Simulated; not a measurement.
A starting guess for Al$_{3}$SiCN$_{3}$:

```yaml
crystal:
  lattice:
    - [3.10300, 0.00000, 0.00000]
    - [-1.55150, 2.68728, 0.00000]
    - [0.00000, 0.00000, 9.99673]
  atoms:
    - { symbol: Al, position: [0.66667, 0.33333, 0.00000] }
    - { symbol: N, position: [0.66667, 0.33333, 0.18965] }
    - { symbol: Al, position: [0.00000, 0.00000, 0.24954] }
    - { symbol: N, position: [0.00000, 0.00000, 0.43919] }
    - { symbol: Al, position: [0.66667, 0.33333, 0.49908] }
    - { symbol: N, position: [0.66667, 0.33333, 0.68873] }
    - { symbol: Si, position: [0.00000, 0.00000, 0.74863] }
    - { symbol: C, position: [0.00000, 0.00000, 0.93967] }
```

### Question
What pressure and largest force component does DFT-PBE with PAW potentials find here?

### Answer
6.7 GPa and 4.70 eV/Å.

### Question
Cell and atoms are relaxed under the start's symmetry. What changes?

### Answer
The volume grows by 3.2 % and the energy changes by -89 meV/atom; space group P3m1. Structure at the end of this first relaxation, on a coarse k-mesh:
```yaml
crystal:
  lattice:
    - [3.14319, 0.00000, 0.00000]
    - [-1.57160, 2.72208, 0.00000]
    - [0.00000, 0.00000, 10.05860]
  atoms:
    - { symbol: Al, position: [0.66667, 0.33333, 0.99906] }
    - { symbol: N, position: [0.66667, 0.33333, 0.19460] }
    - { symbol: Al, position: [0.00000, 0.00000, 0.24532] }
    - { symbol: N, position: [0.00000, 0.00000, 0.44039] }
    - { symbol: Al, position: [0.66667, 0.33333, 0.49072] }
    - { symbol: N, position: [0.66667, 0.33333, 0.68763] }
    - { symbol: Si, position: [0.00000, 0.00000, 0.76220] }
    - { symbol: C, position: [0.00000, 0.00000, 0.93458] }
```

The start of the workflow was typed in or built on a structure type; neither database checked (COD, Materials Project) lists it. Its standing as an ambient phase is unchecked. The PBE relaxation kept the symmetry of its start; whether a distortion lowers the energy is not shown.

Potentials: the earlier of the program's two PAW sets.
